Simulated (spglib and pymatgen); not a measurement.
Space group Cmce (No. 64); a = 5.3876 Å, b = 13.1634 Å, c = 5.4002 Å, α = β = γ = 90.00°

```json
[
 {"atom": "La", "site": "8f", "symmetry": "m..", "x": "0.0000", "y": "0.1389", "z": "0.4951"},
 {"atom": "Cu", "site": "4a", "symmetry": "2/m..", "x": "0.0000", "y": "0.0000", "z": "0.0000"},
 {"atom": "O", "site": "8f", "symmetry": "m..", "x": "0.0000", "y": "0.1856", "z": "0.0143"},
 {"atom": "O", "site": "8e", "symmetry": ".2.", "x": "0.2500", "y": "0.4992", "z": "0.2500"}
]
```

### Question
Do the factor-group analysis of the Γ-point phonons.

### Answer
Point group mmm, 14 atoms in the primitive cell, 42 modes. Γ = 5Ag + 4B1g + 3B2g + 6B3g + 4Au + 8B1u + 7B2u + 5B3u. Acoustic: B1u + B2u + B3u. IR active: 7B1u + 6B2u + 4B3u. Raman active: 5Ag + 4B1g + 3B2g + 6B3g. Silent: 4Au. (Labels as in phonopy's character tables, standard setting.)

Structure: Materials Project mp-1180676, relaxed with DFT. (spglib and pymatgen; tolerance 0.01 Å.)
